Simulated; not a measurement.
Data:

LiF:
```
CELL_PARAMETERS angstrom
      3.29582     0.00000     0.00000
     -1.64791     2.85427     0.00000
      0.00000     0.00000     4.01413
ATOMIC_POSITIONS crystal
  Li 0.33333 0.66667 0.75000
  F  0.66667 0.33333 0.75000
  F  0.33333 0.66667 0.25000
  Li 0.66667 0.33333 0.25000
```

This is the PBEsol-relaxed structure. x, y and z are the axes in which the lattice vectors are written.

### Question
All from DFT-PBEsol with PAW potentials, unless another level is named. Predict the bulk modulus (Birch–Murnaghan fit).

### Answer
58.9 GPa.

### Question
Predict the vibrational entropy at 300 K.

### Answer
18.2 J/(K·mol of atoms).

### Question
Give the elastic constants (relaxed ions, GPa).

### Answer
C11 = 79.4, C12 = 56.7, C13 = 38.2, C33 = 105, C44 = 49.8.

Space group P6_3/mmc. The start of the workflow was typed in or built on a structure type; neither database checked (COD, Materials Project) lists it. It is not the phase usual at ambient conditions (space group No. 225). The cell was relaxed with PBEsol under the symmetry of its start; whether a distortion lowers the energy is not shown.

Potentials: the earlier of the program's two PAW sets. The files were generated under PBE; for other functionals the program regenerates the frozen cores, and for LDA and PBEsol the local potential too.
